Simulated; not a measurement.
MgZn₂O₃ in space group P-3m1 (No. 164; Mg on 1a, Zn on 2d, O on 2d, O on 1b) under volume change, plane-wave PAW LDA, shape and atoms relaxed at each volume.

```csv
V (Å³/atom),E − E(relaxed) (meV/atom),P (GPa),gap on the k-mesh (eV)
8.399,53.6,22.54,2.74
8.676,22.5,13.77,2.53
8.953,5.3,6.31,2.33
9.230,0.0,-0.02,2.14
9.507,4.8,-5.41,1.97
9.784,18.2,-9.99,1.80
10.061,39.0,-13.90,1.65
```

**Question.** What does a third-order Birch–Murnaghan fit give for V₀, B₀ and B′?

**Answer.** V₀ = 9.23 Å³/atom, B₀ = 195 GPa, B′ = 4.4.

**Question.** How does the gap respond to pressure near equilibrium?

**Answer.** dE_g/d ln V ≈ -6.0 eV, so dE_g/dP = −(dE_g/d ln V)/B₀ ≈ 31 meV/GPa (for the gap sampled on this mesh).

The workflow started from a Materials Project entry (that database holds measured and hypothetical structures alike); the Crystallography Open Database copy checked does not list it. With Mg and Zn taken as one species the cell has the higher symmetry Fm-3m, so it may be an ordered model of a mixed-site phase. Whether it is the stable phase at ambient conditions was not checked. The LDA relaxation kept the symmetry of its start; phonons on a q-mesh show no instability.

Potentials: the later of the program's two PAW sets.
